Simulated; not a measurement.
Forces come from r2SCAN: constant energy and volume (NVE), velocities drawn at 1300 K, steps of 2 fs. Computed, non-magnetic; the trajectory is short and the cell small, so nothing here is a converged average. The structure comes from a prototype and may be hypothetical.

```yaml
crystal:
  lattice:
    - [5.6771238615, 0.0, 0.0]
    - [-2.8385619308, 4.9165334845, 0.0]
    - [0.0, 0.0, 6.6418215129]
  atoms:
    - { symbol: Sr, position: [0.3333333333, 0.6666666667, -0.0625034512] }
    - { symbol: Sr, position: [0.6666666667, 0.3333333333, 0.4374965488] }
    - { symbol: Te, position: [0.3333333333, 0.6666666667, 0.4375034512] }
    - { symbol: Te, position: [0.6666666667, 0.3333333333, 0.9375034512] }
kpoints:
  mp_grid: { grid: [6, 6, 2] }
hamiltonian:
  xc: r2scan
scf:
  occupations: { method: fermi_dirac, width: 0.112 }
md:
  ensemble: nve
  temperature: 1300
  timestep: 2.0
  n_steps: 20
  initial_velocities: maxwell_boltzmann
  seed: 6703
```

Command: `dft run input.yaml --threads 4 --pin off --max-ram 3686MiB --backend cpu --events-out ev --progress --plain --runs-dir out`.

Question: What wall time did it need on 4 threads of Arm Neoverse V1, on a shared host, and how much host memory at the peak?

Answer: About 2.8 min, with a peak of 1.1 GiB.

```csv
step,t (fs),T (K),free energy F from step 0 (meV/atom),kinetic energy (meV/atom),largest force (eV/Å)
0,0,1300,0.0,126.0,0.00
1,2,1299,0.1,125.9,0.05
2,4,1294,0.6,125.5,0.10
3,6,1287,1.3,124.7,0.15
4,8,1276,2.3,123.7,0.20
5,10,1264,3.5,122.5,0.25
6,12,1248,5.1,121.0,0.30
7,14,1230,6.8,119.2,0.35
8,16,1209,8.8,117.2,0.40
9,18,1186,11.0,115.0,0.44
10,20,1162,13.4,112.6,0.49
11,22,1135,16.0,110.0,0.53
12,24,1107,18.7,107.3,0.57
13,26,1077,21.6,104.4,0.62
14,28,1046,24.6,101.4,0.66
15,30,1015,27.7,98.4,0.69
16,32,982,30.8,95.2,0.73
17,34,949,34.0,92.0,0.77
18,36,916,37.2,88.8,0.80
19,38,883,40.4,85.6,0.83
20,40,850,43.6,82.4,0.86
```

The temperature goes from 1300 K to 850 K in 40 fs. The atoms start on their lattice sites with kinetic energy alone, so much of it first passes into potential energy. The conserved energy stays within 0.02 meV an atom. By the last step the atoms have moved 0.17 Å in the root mean square, the drift of the whole cell taken out, 0.23 Å at most.

Positions (Å) and forces (eV/Å) at step 20:
```
Sr  -0.122   3.224  -0.571     0.202  -0.235   0.756
Sr   2.843   1.684   2.961     0.229   0.240  -0.253
Te   0.138   3.433   2.974    -0.342  -0.417  -0.669
Te   2.781   1.490   6.227    -0.088   0.412   0.166
```
